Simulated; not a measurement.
V: one structure

A model phase of V is cubic.

Simulated powder pattern, Cu Kα1, λ = 1.54056 Å (kinematic, ideal powder, no thermal factors, no anomalous dispersion; the 18 strongest lines at most, above 1 %, up to 2θ = 90°):

| 2θ (°) | I/Imax (%) |
|---|---|
| 27.16 | 100 |
| 45.09 | 69 |
| 53.44 | 40 |
| 65.67 | 9.9 |
| 72.44 | 14 |
| 83.23 | 19 |
| 89.56 | 11 |

Problem. What lattice and cell parameters give these lines?

Solution. With 1/d² = (h² + k² + l²)/a², the values of sin²θ stand in the ratios 3 : 8 : 11 : 16 : 19 : 24 : 27. Centring F, a = b = c = 5.6820 Å, α = β = γ = 90.00°. Lines: 27.16° (111), 45.09° (220), 53.44° (311), 65.67° (400), 72.44° (331), 83.23° (422), 89.56° (511)+(333). The structure behind the pattern has space group Fd-3m, origin choice 1 (No. 227); the lines alone need not fix it.

The structure was relaxed: r2SCAN, magnetic, in a state not proven the lowest, no dispersion term. This is a model phase: the elements were set into a structure type, and it need not exist. By spglib and pymatgen, symprec 0.01 Å.
